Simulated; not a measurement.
AlNi3:
```yaml
crystal:
  lattice:
    - [3.56682, 0.00000, 0.00000]
    - [0.00000, 3.56682, 0.00000]
    - [0.00000, 0.00000, 3.56682]
  atoms:
    - { symbol: Al, position: [0.00000, 0.00000, 0.00000] }
    - { symbol: Ni, position: [0.00000, 0.50000, 0.50000] }
    - { symbol: Ni, position: [0.50000, 0.00000, 0.50000] }
    - { symbol: Ni, position: [0.50000, 0.50000, 0.00000] }
```
The run is spin-polarised; the Ni moments are parallel, about 0.27 μB each, with a small opposite moment on Al (−0.05 μB).

Relaxed with PBE. Special points in fractions of this cell's reciprocal vectors: Γ (0.000, 0.000, 0.000); X (0.000, 0.500, 0.000); M (0.500, 0.500, 0.000); R (0.500, 0.500, 0.500).

List the band energies nearest the Fermi level at these points for the unnamed program at the PBE level (PAW).

In eV from the Fermi level; about four levels below and three above (degenerate sets whole), none deeper than 8.9 eV; … stands for higher levels left out; points with the same levels are listed once.

```tsv
k	below	above
Γ ↑	-0.27 -0.11 -0.11 -0.11	0.82 0.82 0.82
X ↑	-1.17 -1.05 -0.51 -0.10	5.44 5.44 5.50 5.50
M ↑	-1.21 -1.00 -0.96 -0.59	0.80 0.80 8.07 8.07 8.07
R ↑	-0.27 -0.27 -0.27 -0.24	3.33 …
Γ ↓	-1.15 -1.15 -1.15 -0.39 -0.39	0.02 0.36 0.36 0.36
X ↓	-0.91 -0.91 -0.80 -0.32	0.36 5.49 5.49
M ↓	-1.09 -0.77 -0.57 -0.44	1.11 1.11 8.09
R ↓	-1.15 -1.15 -1.15 -0.87 -0.87 -0.27	0.12 0.12 0.12
```

Space group Pm-3m (Cu3Au type). The cell was relaxed with PBE under the symmetry of its start. Spin order of the final state: ferromagnetic, the only order run, not a proven ground state.

Potentials: the earlier of the program's two PAW sets.
